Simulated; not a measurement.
ThH (rocksalt structure)

Method: r²SCAN, scalar-relativistic; no spin polarisation; PAW, 500 eV, Γ-centred 12×12×12 mesh, 0.05 eV Gaussian smearing; PAW files: the program's generated set soft_2.

```
CELL_PARAMETERS angstrom
0.00000 2.59351 2.59351
2.59351 0.00000 2.59351
2.59351 2.59351 0.00000
ATOMIC_POSITIONS crystal
Th 0.50000 0.50000 0.50000
H 0.00000 0.00000 0.00000
```

This is a trial structure made by placing the elements on a prototype's sites, so it needn't be the stable form.

The cell above was scaled in volume, its shape and atoms being fixed by the lattice's symmetry. Energies are counted from the cell above.

Cell and atoms are those of this level's equilibrium.

| V (Å³/atom) | ΔE (meV/atom) | P (GPa) |
| --- | --- | --- |
| 16.75 | ? | ? |
| 17.10 | 1.8 | 1.8 |
| 17.44 | 0.0 | 0.0 |
| 17.79 | 1.9 | -1.6 |
| 18.14 | 7.0 | -3.0 |
| 18.67 | 20.3 | -4.9 |

Task: Fill in the withheld row.

Result: ΔE (meV/atom): 7.7, P (GPa): 3.7.

Task: What do the points give for the equilibrium volume, the bulk modulus and its pressure derivative (third-order Birch–Murnaghan)?

Result: V0 = 17.44 Å³/atom, B0 = 84 GPa, B0′ = 4.2.

B0·V0 = 84.3 GPa × 17.44 Å³ = 9.17 eV/atom sets the scale: near the minimum ΔE ≈ ½ B0 V0 x², with x = V/V0 − 1, and a pressure of 0.8 GPa squeezes the volume by about 1 %. At the ends of the curve: x = −4.0 % predicts 7.2 meV/atom and the run gives 7.7; x = +7.0 % predicts 22.8 meV/atom and the run gives 20.3. Compression costs more and expansion less than the parabola says, since the crystal stiffens as it shrinks; B0′ measures that.

No spin–orbit coupling, a notable omission for heavy elements. The cell is a metal with an odd number of electrons, and spin polarisation wasn't tried.

Run times: 6 of the runs behind this (r2SCAN single point; inputs of 2 atoms) took 2.1 to 13 s of wall time each (median 2.3 s), on 2 threads of Arm Neoverse V2. Launch command: `dft run input.yaml --threads 2 --pin off --max-ram 3072MiB --backend cpu --events-out ev --progress --plain --runs-dir out`. The hosts were shared, and the program was a development build.
